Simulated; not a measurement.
With DFT-PBEsol with PAW potentials, TeO2 in the orthorhombic phase (P2_12_12_1; Te on 4a, O on 4a, O on 4a) relaxes to a = 4.295 Å, b = 4.940 Å, c = 8.565 Å. Against the elements it lies at -97 kJ/mol of atoms, with no fitted shifts.

The Kohn–Sham gap is 2.92 eV (indirect). The screened hybrid HSE06 puts the gap at 4.12 eV. Gap from PBEsol with spin–orbit coupling: 2.79 eV. Electrons at the band edge weigh 0.42, 0.70, 0.86 mₑ (principal values).

An equation-of-state fit gives a bulk modulus of 23.3 GPa.

The workflow started from a Materials Project entry (that database holds measured and hypothetical structures alike); the Crystallography Open Database files this formula in space group No. 19, but the cells were not matched. Its standing as an ambient phase is unchecked. Symmetry was held in the PBEsol relaxation; its stability against distortions is not shown here. The references are the lowest solids computed at this level, not always the standard phases (solids in place of the gases). Spin–orbit coupling is left out wherever it is not named.

Potentials: the earlier of the program's two PAW sets. The files were generated under PBE; for other functionals the program regenerates the frozen cores, and for LDA and PBEsol the local potential too.
